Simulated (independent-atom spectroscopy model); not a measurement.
Simulated without chemical shifts from Dirac-Slater cross sections, dipole angular factors and TPP-2M paths; analyser transmission is flat. The TPP-2M gap parameter is set to 0, which shortens the paths if the solid is an insulator. Listed are full shells bound by more than 14 eV, with kinetic energy above 150 eV and area above 1 % of the strongest (a doublet is listed only if both partners pass the cuts on binding and kinetic energy, and then whole if its stronger partner passes 1 %); Auger lines and the 2s levels of N, O and F are left out, and shallow levels are bands in real solids. Conditions: photon energy 1486.7 eV, 45° between source and analyser; density 3.69 g/cm³.

Question: Which composition gives this spectrum?

```csv
binding energy (eV),relative intensity
17.0,2.9
19.8,1.4
37.8,1.4
49.3,1.1
88.6,1.6
109.0,42.3
162.5,13.2
163.6,6.8
206.5,16.4
223.2,7.9
230.9,14.7
291.0,6.1
883.8,100.0
902.4,68.0
1187.0,25.9
1274.0,9.5
1303.0,7.6
```

In this model the signal per atom, relative to the largest, is 1.00 for the peak at 883.8, 0.153 for the peak at 1303.0, 0.0733 for the peak at 230.9.

A. Ce₂Mg₃S₅
B. CeMgS₃
C. Ce₂MgS₄
D. Ce₂MgS₂

Answer: C. Assignments: 17.0 Ce 5p3/2, 19.8 Ce 5p1/2, 37.8 Ce 5s, 49.3 Mg 2p, 88.6 Mg 2s, 109.0 Ce 4d, 162.5 S 2p3/2, 163.6 S 2p1/2, 206.5 Ce 4p3/2, 223.2 Ce 4p1/2, 230.9 S 2s, 291.0 Ce 4s, 883.8 Ce 3d5/2, 902.4 Ce 3d3/2, 1187.0 Ce 3p3/2, 1274.0 Ce 3p1/2, 1303.0 Mg 1s. Intensity over signal per atom gives Ce 100.0/1.00 ≈ 100, Mg 7.6/0.153 ≈ 50, S 14.7/0.0733 ≈ 200, in the ratio 2 : 1 : 4.
